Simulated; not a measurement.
AgPt:
```xyz
2
Lattice="2.7469 0.0000 0.0000 0.0000 2.7469 0.0000 0.0000 0.0000 4.1694" Properties=species:S:1:pos:R:3 pbc="T T T"
Ag     0.0000     0.0000     0.0000
Pt     1.3735     1.3735     2.0847
```

Relaxed with the unnamed program at the PBEsol level (PAW). Indices refer to the conventional cell of P4/mmm, a = b = 2.747 Å, c = 4.169 Å, α = β = γ = 90.00°.

Question: Simulate the powder diffraction pattern (Cu Kα, λ = 1.54184 Å; lines above 1 %) up to 2θ = 90°.

Answer: Simulated powder pattern, Cu Kα, λ = 1.54184 Å (kinematic, ideal powder, no thermal factors, no anomalous dispersion; the 30 strongest lines at most, above 1 %, up to 2θ = 90°):

```json
[
 {"2θ (°)": "21.31", "d (Å)": "4.169", "I/Imax (%)": "7.9", "hkl": "(001)"},
 {"2θ (°)": "32.60", "d (Å)": "2.747", "I/Imax (%)": "5.9", "hkl": "(100)"},
 {"2θ (°)": "39.28", "d (Å)": "2.294", "I/Imax (%)": "100", "hkl": "(101)"},
 {"2θ (°)": "43.41", "d (Å)": "2.085", "I/Imax (%)": "19", "hkl": "(002)"},
 {"2θ (°)": "46.77", "d (Å)": "1.942", "I/Imax (%)": "30", "hkl": "(110)"},
 {"2θ (°)": "51.93", "d (Å)": "1.761", "I/Imax (%)": "3.6", "hkl": "(111)"},
 {"2θ (°)": "55.32", "d (Å)": "1.661", "I/Imax (%)": "3.0", "hkl": "(102)"},
 {"2θ (°)": "65.70", "d (Å)": "1.421", "I/Imax (%)": "22", "hkl": "(112)"},
 {"2θ (°)": "68.29", "d (Å)": "1.373", "I/Imax (%)": "9.7", "hkl": "(200)"},
 {"2θ (°)": "72.45", "d (Å)": "1.305", "I/Imax (%)": "1.5", "hkl": "(201)"},
 {"2θ (°)": "76.87", "d (Å)": "1.240", "I/Imax (%)": "14", "hkl": "(103)"},
 {"2θ (°)": "77.74", "d (Å)": "1.228", "I/Imax (%)": "1.3", "hkl": "(210)"},
 {"2θ (°)": "81.72", "d (Å)": "1.178", "I/Imax (%)": "24", "hkl": "(211)"},
 {"2θ (°)": "84.47", "d (Å)": "1.147", "I/Imax (%)": "11", "hkl": "(202)"},
 {"2θ (°)": "86.01", "d (Å)": "1.130", "I/Imax (%)": "1.0", "hkl": "(113)"}
]
```

The start of the workflow was typed in or built on a structure type; neither database checked (COD, Materials Project) lists it. Whether it is the stable phase at ambient conditions was not checked. The cell was relaxed with PBEsol under the symmetry of its start; whether a distortion lowers the energy is not shown. No spin polarisation was allowed. Axis ratios of metals converge slowly with the k-mesh, so a and c are less sure than the volume. Scalar-relativistic: spin–orbit coupling is off unless named, which matters more the heavier the elements.

Potentials: the earlier of the program's two PAW sets. The files were generated under PBE; for other functionals the program regenerates the frozen cores, and for LDA and PBEsol the local potential too.
